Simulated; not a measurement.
Input and command of a plane-wave DFT calculation:

```yaml
crystal:
  lattice:
    - [1.5089976414, 0.8712201945, 5.3100482001]
    - [-1.5089976414, 0.8712201945, 5.3100482001]
    - [0.0, -1.742440389, 5.3100482001]
  atoms:
    - { symbol: Be, position: [0.222, 0.222, 0.222] }
    - { symbol: Be, position: [0.778, 0.778, 0.778] }
    - { symbol: Cu, position: [0.0, 0.0, 0.0] }
    - { symbol: Pt, position: [0.5, 0.5, 0.5] }
basis:
  ecutwfc: 420
kpoints:
  mp_grid: { grid: [6, 6, 6] }
hamiltonian:
  xc: pbe
scf:
  occupations: { method: gaussian, width: 0.1 }
  lower_state_search: "off"
output:
  forces: true
  stress: true
  eigenvalues: true
```

```bash
dft run input.yaml --threads 1 --pin off --max-ram 2560MiB --backend cpu --events-out ev --progress --plain --runs-dir out
```

Processor: Arm Neoverse V1, 1 thread, on a host shared with other jobs.

Q: Estimate time, memory and problem size.

A: About 3.2 s on 1 thread of Arm Neoverse V1, with other jobs on the host, peak memory 0.33 GiB. It solves 25 bands at 32 k points (the mesh reduced by symmetry) with about 803 plane waves, in 6 SCF iterations.
